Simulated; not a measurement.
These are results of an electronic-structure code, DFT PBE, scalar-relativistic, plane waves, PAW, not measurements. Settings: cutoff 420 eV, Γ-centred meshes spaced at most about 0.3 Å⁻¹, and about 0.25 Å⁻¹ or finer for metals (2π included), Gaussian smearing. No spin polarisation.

These are static total energies at zero pressure. Both are relaxed sheets, periodic along a and b.

Two relaxed structures of CuAs:

A.

```cif
data_structure
_symmetry_space_group_name_H-M 'P 1'
_symmetry_Int_Tables_number 1
_cell_length_a 4.1084
_cell_length_b 4.1084
_cell_length_c 32.1589
_cell_angle_alpha 90.000
_cell_angle_beta 90.000
_cell_angle_gamma 90.000
_cell_volume 542.82
loop_
_atom_site_label
_atom_site_type_symbol
_atom_site_fract_x
_atom_site_fract_y
_atom_site_fract_z
_atom_site_occupancy
Cu1 Cu 0.00000 0.00000 0.29541 1
Cu2 Cu 0.50000 0.50000 0.29541 1
As1 As 0.50000 0.00000 0.25762 1
As2 As 0.00000 0.50000 0.33320 1
```

B.

```cif
data_structure
_symmetry_space_group_name_H-M 'P 1'
_symmetry_Int_Tables_number 1
_cell_length_a 2.7032
_cell_length_b 3.9330
_cell_length_c 30.8660
_cell_angle_alpha 90.000
_cell_angle_beta 90.000
_cell_angle_gamma 90.000
_cell_volume 328.15
loop_
_atom_site_label
_atom_site_type_symbol
_atom_site_fract_x
_atom_site_fract_y
_atom_site_fract_z
_atom_site_occupancy
Cu1 Cu 0.00000 0.50000 0.27684 1
Cu2 Cu 0.50000 0.00000 0.30633 1
As1 As 0.00000 0.00000 0.23070 1
As2 As 0.50000 0.50000 0.35246 1
```

**Question.** Which would you expect to be lower, and how large is the difference?

**Answer.** B is lower, by 186 meV/atom. A has layer group p4/nmm (No. 64), 4.2 Å²/atom and no gap on its mesh; B has layer group pmmn (No. 46), 2.7 Å²/atom and no gap. Counting As atoms around Cu (those within 1.25 times the shortest such distance or 1.15 times the sum of covalent radii; a plus sign parts nearer from farther groups), A has Cu 4 and B has Cu 2+2. Even the lower one lies +0.17 eV/atom against the reference forms of the elements (uncorrected), so neither is stable at this level. In A, Cu at height 1.22 Å has 4 As at 2.39 Å; As at height 0.00 Å has 4 Cu at 2.39 Å. In B, Cu at height 1.42 Å has 4 As at 2.43–2.70 Å and 6 Cu at 2.55–2.70 Å; As at height 0.00 Å has 4 Cu at 2.43–2.70 Å and 2 As at 2.70 Å. Both come from invented guesses.

Cells relaxed within their symmetry can be saddle points.
